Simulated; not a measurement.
Profile along the Ga–As line in GaAs (wurtzite)

GaAs (wurtzite)

```yaml
crystal:
  lattice:
    - [3.98768, 0.00000, 0.00000]
    - [-1.99384, 3.45344, 0.00000]
    - [0.00000, 0.00000, 6.57600]
  atoms:
    - { symbol: Ga, position: [0.33333, 0.66667, 0.00007] }
    - { symbol: Ga, position: [0.66667, 0.33333, 0.50007] }
    - { symbol: As, position: [0.33333, 0.66667, 0.37393] }
    - { symbol: As, position: [0.66667, 0.33333, 0.87393] }
```

Fields along a shortest Ga–As line of a (1 -1 0 0) plane (2.46 Å), from Ga to As, interpolated on the slice's grid (step about 0.2 Å). Level of theory: PBEsol (plane waves to 420 eV, PAW, scalar-relativistic). k mesh 10×10×5. These are valence fields of a PAW run, semicore shells included where kept as valence: close to a nucleus they are smooth pseudo fields. GaAs was relaxed with its symmetry unable to fall. This structure of GaAs comes from the Materials Project and wasn't matched to a measured cell, so whether it has been observed is unchecked; the measured ambient cells at hand have space group No. 216.

```
distance from Ga (Å)  valence electron density (e/Å³)  electron localisation function  density of the highest valence band (e/Å³)  density of the lowest conduction band (e/Å³)
--------------------  -------------------------------  ------------------------------  ------------------------------------------  --------------------------------------------
0.00                                            52.47                               x                                       0.002                                         0.084
0.25                                            26.85                               x                                       0.002                                         0.079
0.49                                             4.59                               x                                       0.006                                         0.067
0.74                                             0.92                            0.22                                       0.025                                         0.047
0.98                                             0.50                            0.40                                       0.049                                         0.024
1.23                                             0.49                            0.73                                       0.069                                         0.010
1.48                                             0.64                            0.76                                       0.088                                         0.014
1.72                                             1.41                            0.65                                       0.090                                         0.038
1.97                                             6.39                               x                                       0.054                                         0.056
2.21                                            21.98                               x                                       0.015                                         0.046
2.46                                            33.87                               x                                       0.001                                         0.034
```

x: too close to a nucleus for the ELF to mean much. Band densities are of whole bands, smooth part only.

Density on the Ga–As line (2.46 Å) at its density minimum, 1.1 Å from Ga: 0.47 e/Å³. ELF at that point: 0.6. ELF maximum in the middle third of the Ga–As line: 0.77, 1.4 Å from Ga.
